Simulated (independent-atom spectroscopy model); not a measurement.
Calculated for a thin film: kinematic factor at the mean atomic weight, Rutherford cross section in the laboratory frame with L'Ecuyer screening, area = atoms × cross section. Energy loss, isotope splitting and nuclear resonances are left out, resolution is ideal, and atoms about as light as the ion give no peak. Conditions: 2 MeV ⁴He ions, scattering angle 120°.

**Question.** Which composition gives this spectrum?

| energy (keV) | relative intensity |
| --- | --- |
| 1664 | 45.6 |
| 1683 | 48.7 |
| 1848 | 100.0 |

In this model the signal per atom, relative to the largest, is 0.228 for the peak at 1664, 0.243 for the peak at 1683, 1.00 for the peak at 1848.

A. Eu₂ZnGa
B. Eu₂ZnGa₃
C. EuZnGa
D. EuZn₂Ga₂

**Answer.** D. Assignments: 1664 Zn, 1683 Ga, 1848 Eu. Intensity over signal per atom gives Zn 45.6/0.228 ≈ 200, Ga 48.7/0.243 ≈ 200, Eu 100.0/1.00 ≈ 100, in the ratio 2 : 2 : 1.
